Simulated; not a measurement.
MgO (rock salt, Fm-3m) at seven volumes, PBEsol in a plane-wave PAW code, scaled uniformly. One row is withheld.

| V (Å³/atom) | P (GPa) | gap on the k-mesh (eV) |
|---|---|---|
| 8.517 | 18.04 | 5.58 |
| 8.798 | ? | ? |
| 9.079 | 5.11 | 4.92 |
| 9.360 | 0.01 | 4.62 |
| 9.640 | -4.37 | 4.34 |
| 9.921 | -8.13 | 4.08 |
| 10.202 | -11.36 | 3.84 |

Q: Fit the shown pressures and predict the withheld one.

A: P = (3/2)B₀(x^(7/2) − x^(5/2))[1 + (3/4)(B′ − 4)(x − 1)] with x = (V₀/V)^(2/3). Least squares on the six rows gives V₀ = 9.360 Å³/atom, B₀ = 157 GPa, B′ = 4.10. At V = 8.798, x = 1.0421 and P = 11.04 GPa. The run itself gave 11.07 GPa.

Q: Do the same for the gap.

A: A parabola in y = ln(V/V₀) gives E_g = 4.62 + (-9.6)y + (6)y² eV; at y = -0.0619 that is 5.24 eV. The run gave 5.24 eV.

Symmetry was held in the PBEsol relaxation; phonons on a q-mesh show no instability.

Potentials: the earlier of the program's two PAW sets. The files were generated under PBE; for other functionals the program regenerates the frozen cores, and for LDA and PBEsol the local potential too.
